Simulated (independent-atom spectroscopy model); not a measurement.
Calculated for a thin film: kinematic factor at the mean atomic weight, Rutherford cross section in the laboratory frame with L'Ecuyer screening, area = atoms × cross section. Energy loss, isotope splitting and nuclear resonances are left out, resolution is ideal, and atoms about as light as the ion give no peak. Conditions: 0.2 MeV ¹H ions, scattering angle 120°.

Task: Which composition gives this spectrum?

```csv
energy (keV),relative intensity
191.8,24.5
196.3,100.0
```

In this model the signal per atom, relative to the largest, is 0.245 for the peak at 191.8, 1.00 for the peak at 196.3.

A. Dy₃Ge₅
B. DyGe₃
C. DyGe
D. Dy₅Ge₃

Result: C. Assignments: 191.8 Ge, 196.3 Dy. Intensity over signal per atom gives Ge 24.5/0.245 ≈ 100, Dy 100.0/1.00 ≈ 100, in the ratio 1 : 1.
